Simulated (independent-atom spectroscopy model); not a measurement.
# X-ray reflectivity of SnO₂ / Si

Model calculation of the specular X-ray reflectivity by Parratt recursion with Névot-Croce roughness and Henke factors; no beam divergence or background; θ is the grazing angle of incidence, not 2θ. Photon energy 6930.3 eV; layers from the top.

```tsv
layer	density (g/cm³)	thickness (nm)	roughness of its top (nm)
SnO₂	6.74	3.67	0.34
Si	2.33	substrate	0.42
```

(θ (°), log₁₀ R): (0.100, -0.03), (0.150, -0.04), (0.200, -0.07), (0.250, -0.12), (0.300, -0.49), (0.350, -0.70), (0.400, -0.86), (0.450, -1.00), (0.500, -1.13), (0.550, -1.26), (0.600, -1.38), (0.650, -1.51), (0.700, -1.63), (0.750, -1.75), (0.800, -1.88), (0.850, -2.01), (0.900, -2.15), (0.950, -2.29), (1.000, -2.44), (1.050, -2.59), (1.100, -2.76), (1.150, -2.94), (1.200, -3.13), (1.250, -3.34), (1.300, -3.57), (1.350, -3.80), (1.400, -4.03), (1.450, -4.19), (1.500, -4.24), (1.550, -4.19), (1.600, -4.10), (1.650, -4.03), (1.700, -3.96), (1.750, -3.92), (1.800, -3.89), (1.850, -3.88), (1.900, -3.88), (1.950, -3.90), (2.000, -3.93), (2.050, -3.96)

The reflectivity stays below one half from 0.3° on. Away from its ends the grid shows 1 minimum deeper than 0.02 in log₁₀ R, and log₁₀ R is -4.0 at 2.05°.
